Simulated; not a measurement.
Clean, relaxed (001) surface of Si2W, space group I4/mmm (No. 139) (top face towards +c; atoms held fixed, by place in the list: 1, 2, 3):

```xyz
6
Lattice="3.2025 0.0000 0.0000 0.0000 3.2025 0.0000 0.0000 0.0000 23.4949" Properties=species:S:1:pos:R:3 pbc="T T T"
Si    0.0000    0.0000    8.5000
W     1.6012    1.6012    9.7935
Si    0.0000    0.0000   11.0870
Si    1.6012    1.6012   12.3506
W     0.0000    0.0000   13.6362
Si    1.6012    1.6012   14.8932
```

Level of theory: DFT PBEsol, scalar-relativistic, plane waves, PAW. Cutoff 420 eV; k points 9×9×1 on the computed 6-atom cell (Γ-centred); Gaussian smearing, width 0.10 eV; no spin polarisation. A dipole correction removes the field between periodic images along c.

E_ads counts from the clean slab and the free adsorbate (spin-polarised where it has unpaired electrons); negative means bound. With the adsorbate the cell is lengthened along c to keep the vacuum.

(1) Zn (atom) is put at the hollow (over W) at (0.00, 0.00) site, one adsorbate per 10.3 Å². What structure does it relax to?

Each end is the local minimum or symmetric point that its start leads to. The slab is only 6.5 Å thick, so the energies aren't converged with thickness.

For at least one of the starts the bottom face's work function also shifts by over 0.1 eV: the slab is too thin to screen the adsorbate, so the work functions aren't converged with thickness.

Answers

(1) E_ads = -1.81 eV. Contacts: Zn–Si 2.66 Å, Zn–W 2.73 Å.

```
CELL_PARAMETERS angstrom
3.20250 0.00000 0.00000
0.00000 3.20250 0.00000
0.00000 0.00000 25.49489
ATOMIC_POSITIONS crystal
Si 0.00000 0.00000 0.33340
W 0.50000 0.50000 0.38414
Si 0.00000 0.00000 0.43487
Si 0.50000 0.50000 0.48530
W 0.00000 0.00000 0.53577
Si 0.50000 0.50000 0.58781
Zn 0.00000 0.00000 0.64271
```

Wall times, where recorded: PBEsol single point, 5.6 s on one thread; PBEsol relaxation (4 runs, 6 to 7 atoms), 24 to 60 s each on 1 to 2 threads; PBEsol cell relaxation (3 atoms), 1.7 min on one thread. They ran on various Arm Neoverse and Intel Xeon processors (where recorded). Launch command of the longest: `dft run input.yaml --threads 1 --pin off --max-ram 2560MiB --backend cpu --events-out ev --progress --plain --runs-dir out`. Each time covers all that its run computed. Some hosts were shared with other jobs. The program was a development build.
